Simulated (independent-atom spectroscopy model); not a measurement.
X-ray reflectivity of Nb₂O₅ / La / BaTiO₃ / Si

Calculated: specular X-ray reflectivity by Parratt recursion with Névot-Croce roughness and Henke factors; no beam divergence or background; θ is the grazing angle of incidence, not 2θ. Photon energy 17479.3 eV; layers from the top.

| layer | density (g/cm³) | thickness (nm) | roughness of its top (nm) |
| --- | --- | --- | --- |
| Nb₂O₅ | 4.46 | 8.4 | 0.77 |
| La | 5.54 | 1.76 | 0.59 |
| BaTiO₃ | 5.94 | 2.45 | 0.59 |
| Si | 2.33 | substrate | 0.55 |

```tsv
θ (°)	log₁₀ R
0.09	-0.01
0.13	-0.19
0.17	-0.95
0.21	-3.07
0.25	-1.79
0.29	-2.04
0.33	-3.03
0.37	-3.48
0.41	-2.95
0.45	-3.23
0.49	-4.43
0.53	-4.20
0.57	-3.82
0.61	-4.13
0.65	-5.23
0.69	-4.89
0.73	-4.62
0.77	-4.92
0.81	-5.91
0.85	-5.92
0.89	-5.64
0.93	-6.04
0.97	-7.01
1.01	-6.34
1.05	-6.22
1.09	-6.49
1.13	-6.79
1.17	-6.75
1.21	-6.79
1.25	-7.05
1.29	-7.41
1.33	-7.60
1.37	-7.76
1.41	-8.05
1.45	-8.40
1.49	-8.57
1.53	-8.69
1.57	-8.89
```

The reflectivity stays below one half from 0.17° on. Away from its ends the grid shows 7 minima deeper than 0.02 in log₁₀ R, and log₁₀ R is -8.9 at 1.57°.
